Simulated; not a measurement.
**Stress against strain in AgB₂**

```
CELL_PARAMETERS angstrom
3.00000 0.00000 0.00000
-1.50000 2.59808 0.00000
0.00000 0.00000 3.24000
ATOMIC_POSITIONS crystal
Ag 0.00000 0.00000 0.00000
B 0.33333 0.66667 0.50000
B 0.66667 0.33333 0.50000
```

Atom numbers follow the list: Ag1, B2, B3.

The cell comes from COD entry 1509214, which wasn't checked; take it as a given geometry.

These are results of an electronic-structure code, DFT, PBEsol, all-electron LAPW, scalar-relativistic, not measurements.

The runs use a Γ-centred 16×16×13 k mesh, Fermi–Dirac smearing of 0.05 eV, basis error target 1 meV/atom, no spin polarisation.

The strain is applied along the Cartesian axes of the cell as listed (the other components stay zero). Fractional coordinates are held (clamped ions).

σ is the change of stress from the unstrained cell, whose pressure is 46.8 GPa (positive in compression); in σ tension is positive, so slopes are stress–strain coefficients at that pressure. In a metal the k mesh adds noise.

Only quantities that a quadratic follows smoothly over the whole series are listed; rougher ones are left out.

| εxx = εyy | σzz (GPa) | σxx (GPa) |
| --- | --- | --- |
| -0.0200 | -14.17 | -17.48 |
| -0.0100 | -6.83 | -8.36 |
| 0.0000 | 0.00 | 0.00 |
| 0.0200 | 12.26 | 14.68 |

**Question.** Fit the series and read off the stiffness at zero strain.

**Answer.** Least-squares fits y = p0 + p1 x + p2 x² to the rows give σzz (GPa): p1 = 661, p2 = -2400; σxx (GPa): p1 = 804, p2 = -3500. So C13 + C23 = 661 GPa and C11 + C12 = 804 GPa, for these axes.

**Question.** One run, at εxx = εyy = 0.0100, is withheld. Predict its row.

**Answer.** The fits give 6.37, 7.70; the run gave 6.35, 7.66.

Timing: 5 timed runs behind this (inputs of 3 atoms) needed 21 to 55 s of wall time each (median 22 s), on one thread of Arm Neoverse V1 or Intel Xeon 6975P-C (Granite Rapids). Launch command: `dft run input.yaml --threads 1 --pin off --max-ram 4096MiB --backend cpu --events-out ev --progress --plain --runs-dir out`. The hosts were shared, and the program was a development build.
